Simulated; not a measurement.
Relaxed candidate structures of CdS:

A. P6₃mc (No. 186), hP4, wurtzite type; a = b = 4.164 Å, c = 6.766 Å, α = β = 90.00°, γ = 120.00°; Cd 2b (0.333, 0.667, 0.495); S 2b (0.333, 0.667, 0.118)

B. P4₂/mnm (No. 136), tP8, AFLOW prototype AB_tP8_136_g_f (as in BeO); a = 7.129 Å, b = 7.129 Å, c = 4.197 Å, α = 90.00°, β = 90.00°, γ = 90.00°; S 4g (0.184, 0.184, 0.500); Cd 4f (0.322, 0.322, 0.000)

C. P6₃/mmc (No. 194), hP4, NiAs type; a = b = 3.8400 Å, c = 6.4473 Å, α = β = 90.00°, γ = 120.00°; Cd 2a (0.000, 0.000, 0.000); S 2c (0.333, 0.667, 0.250)

D. R-3m, hexagonal axes (No. 166), hR4; a = 4.2571 Å, b = 4.2571 Å, c = 20.1333 Å, α = 90.00°, β = 90.00°, γ = 120.00°; Cd 6c (0.000, 0.000, 0.296); S 6c (0.000, 0.000, 0.170)

Question: Order them by energy per atom (lowest first) at the level r2SCAN (plane waves to 500 eV, PAW, scalar-relativistic).

Answer: A (reference), B (+39 meV/atom), C (+130 meV/atom), D (+1.17 eV/atom)

Question: Give each candidate's band gap.

Answer: No gap: D. A: 1.63 eV (no spin-orbit coupling); B: 1.72 eV (no spin-orbit coupling); C: 1.26 eV (no spin-orbit coupling).

 2 longer-period stackings with the same space group as A (P6₃mc), nearly equal to it in energy, are left out. Each run could gain symmetry but not lose that of its start, so entries can be saddle points. From databases, or of a type measured for this composition: P6₃mc, hP4, wurtzite type; the others are generated cells (placed on structure types, drawn at random, substituted or restacked) that were not matched to a known phase here. Energies are at zero temperature and pressure, without zero-point motion. No spin polarisation in the result.
